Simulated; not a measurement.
Q: AlN (rock salt, Fm-3m) is relaxed with DFT-r²SCAN with PAW potentials. What lattice parameters of the conventional cell result?

A: a = 4.038 Å.

Q: Is it a metal or does it have a gap at this level?

A: A gap of 5.52 eV, indirect.

This is a known high-pressure phase of the composition, computed here at zero pressure and temperature. The cell was relaxed with r²SCAN under the symmetry of its start; its stability against distortions is not shown here. The volume moved by -17 % from the start of the relaxation.

Potentials: the later of the program's two PAW sets.
